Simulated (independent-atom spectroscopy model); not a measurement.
Model calculation of the specular X-ray reflectivity by Parratt recursion with Névot-Croce roughness and Henke factors; no beam divergence or background; θ is the grazing angle of incidence, not 2θ. Photon energy 8047.8 eV (λ = 1.5406 Å).

Q: A film of AlN lies on GaN (density 6.15 g/cm³, roughness 0.3 nm). What thickness, density and surface roughness give this curve?

```csv
θ (°),log₁₀ R
0.1,0.00
0.15,-0.01
0.2,-0.01
0.25,-0.02
0.3,-0.04
0.35,-0.59
0.4,-1.36
0.45,-1.91
0.5,-2.45
0.55,-3.07
0.6,-4.01
0.65,-4.69
0.7,-3.82
0.75,-3.50
0.8,-3.34
0.85,-3.27
0.9,-3.24
0.95,-3.24
1,-3.26
1.05,-3.30
1.1,-3.36
1.15,-3.43
1.2,-3.51
1.25,-3.61
1.3,-3.72
1.35,-3.85
1.4,-4.00
1.45,-4.16
1.5,-4.36
1.55,-4.59
1.6,-4.88
1.65,-5.27
1.7,-5.86
1.75,-7.38
1.8,-6.29
1.85,-5.68
1.9,-5.38
1.95,-5.20
2,-5.09
2.05,-5.02
2.1,-4.98
2.15,-4.97
2.2,-4.97
2.25,-5.00
2.3,-5.04
2.35,-5.10
2.4,-5.17
2.45,-5.26
2.5,-5.37
2.55,-5.49
2.6,-5.64
2.65,-5.82
2.7,-6.03
2.75,-6.29
2.8,-6.63
2.85,-7.08
2.9,-7.56
2.95,-7.37
3,-6.99
3.05,-6.73
```

A: The curve was made with thickness 3.81 nm, density 2.88 g/cm³ and roughness 0.36 nm. In a fit the fringe spacing fixes the thickness, the fringe contrast the density (the film is lighter than the substrate, whose critical angle can dominate), and the decay at high angle the roughness. Three successive clear minima on this grid, from 0.65° to 2.9°, give λ/(2Δsin θ) ≈ 3.9 nm without a refraction correction.
